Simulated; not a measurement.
## BiF3-type RaPt3

Method: PBEsol, scalar-relativistic; no spin polarisation; PAW, 600 eV, Γ-centred 8×8×8 mesh, 0.05 eV Gaussian smearing; PAW files: the program's generated set soft_2.

```
Ra Pt
1.0
     0.00000    3.64213    3.64213
     3.64213    0.00000    3.64213
     3.64213    3.64213    0.00000
Ra Pt
1 3
Direct
  0.00000 0.00000 0.00000
  0.50000 0.50000 0.50000
  0.25000 0.25000 0.25000
  0.75000 0.75000 0.75000
```

This is a trial structure made by placing the elements on a prototype's sites, so it needn't be the stable form.

At this volume the pressure is -13.2 GPa, so the search was stopped short, and this level's equilibrium lies at a smaller volume.

The cell has space group Fm-3m (read at 0.01 Å). In it the stress is -13.23, -13.23, -13.23, 0.00, 0.00, 0.00 GPa and the largest force component 0.000 eV/Å. Each change below starts from this cell, without further relaxation. Stress is in GPa, positive in compression, in the order xx, yy, zz, yz, xz, xy; energies are counted from the cell above and are free energies with the smearing's entropy, which match forces and stress in a metal.

Q: What happens when atom 3 (Pt) is moved by 0.08 Å along z?

A: The energy changes by -3.0 meV per cell, and the force on it along the shift is 0.074 eV/Å (−F/u = -0.93 eV/Å²). Stress: -13.16, -13.16, -13.21, 0.00, 0.00, -0.72.
| atom | Fx (eV/Å) | Fy | Fz |
| --- | --- | --- | --- |
| Ra1 | 0.000 | 0.000 | 0.104 |
| Pt2 | 0.000 | 0.000 | -0.099 |
| Pt3 | 0.000 | 0.000 | 0.074 |
| Pt4 | 0.000 | 0.000 | -0.080 |

Q: What stress follows from an engineering strain of -2 % in yy, atoms carried along?

A: -12.34, -12.71, -12.34, 0.00, 0.00, 0.00 GPa; the energy changes by -156.5 meV per cell.
The stress across the strain changes more than along it (C12 over C11 with clamped atoms), which a stable cubic crystal can't show: the cell is unstable or the mesh too coarse.
The change of the stress over the strain gives a clamped-atom stiffness of about 26 GPa for this component, a secant value that lies under the elastic constant in tension and over it in compression, by several per cent for each per cent of strain.

Spin–orbit coupling, which matters for such heavy elements, is left out.

Run times: 3 timed runs behind this (PBEsol single point; inputs of 4 atoms) needed 6.3 to 17 s of wall time each, on 4 threads (processor not recorded). The program was a development build.
